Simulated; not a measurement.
Property card for two-dimensional Ti2CClF

Ti₂CClF:
```yaml
crystal:
  lattice:
    - [3.14729, 0.00000, 0.00000]
    - [-1.57365, 2.72564, 0.00000]
    - [0.00000, 0.00000, 37.00000]
  atoms:
    - { symbol: F, position: [0.00000, 0.00000, 0.43034] }
    - { symbol: Ti, position: [0.33333, 0.66667, 0.46353] }
    - { symbol: C, position: [0.66667, 0.33333, 0.49331] }
    - { symbol: Ti, position: [0.00000, 0.00000, 0.52365] }
    - { symbol: Cl, position: [0.33333, 0.66667, 0.56966] }
```
Free-standing layer in the xy plane with vacuum along z and no interaction between images.

Method: plane-wave PAW PBE. Lattice and atoms are relaxed at this level; other levels are named.

Structure:

```yaml
In-plane lattice: a = 3.147 Å
distance_between_the_outermost_nuclei: 5.15 Å
```

Electronic structure:

```yaml
electronic_character: metallic
work_function: 4.48 from the upper, 4.82 eV from the lower vacuum level
step_of_the_vacuum_level_across_the_layer: 0.35 eV
```

Phonons:

```yaml
highest_zone_centre_frequency: 633 cm⁻¹
Dynamical stability at Γ: no clearly imaginary mode
```

Space group P3m1 (Janus MXene-type). The layer was typed in or built on a layer type; whether it exists free-standing was not checked. Symmetry was held in the PBE relaxation. The run is not spin-polarised. Without spin polarisation and U, an open-shell compound can come out a false metal. As this level gives no gap, phonon frequencies hold no LO–TO term and depend on the k-mesh and smearing (Fermi–Dirac, 0.1 eV here).

Potentials: the later of the program's two PAW sets.
